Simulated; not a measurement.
Ca3V2O8 in space group C2/m (No. 12; Pearson symbol mS26) under volume change, the unnamed program at the LDA level (PAW), shape and atoms relaxed at each volume.

```tsv
V (Å³/atom)	E − E(relaxed) (meV/atom)	P (GPa)	gap on the k-mesh (eV)
11.124	28.9	10.06	3.46
11.490	11.1	5.60	3.46
11.857	[?]	[?]	[?]
12.224	0.0	0.00	3.49
12.591	2.3	-2.08	3.42
12.957	[?]	[?]	[?]
13.324	20.0	-5.50	3.33
```

**Question.** Some entries are withheld; supply them.

**Answer.** 
- 12.957, E − E(relaxed) (meV/atom): 9.2
- 12.957, P (GPa): -3.90
- 12.957, gap on the k-mesh (eV): 3.37
- 11.857, E − E(relaxed) (meV/atom): 2.6
- 11.857, P (GPa): 2.37
- 11.857, gap on the k-mesh (eV): 3.50

**Question.** What does a third-order Birch–Murnaghan fit give for V₀, B₀ and B′?

**Answer.** V₀ = 12.20 Å³/atom, B₀ = 80.1 GPa, B′ = 6.2.

The first step of the workflow began from a Materials Project structure, measured or hypothetical; the Crystallography Open Database copy checked does not list it. Whether it is the stable phase at ambient conditions was not checked. The LDA relaxation kept the symmetry of its start. At this level the phase is dynamically unstable (imaginary phonons). The run is not spin-polarised. No Hubbard U is applied.

Potentials: the later of the program's two PAW sets.
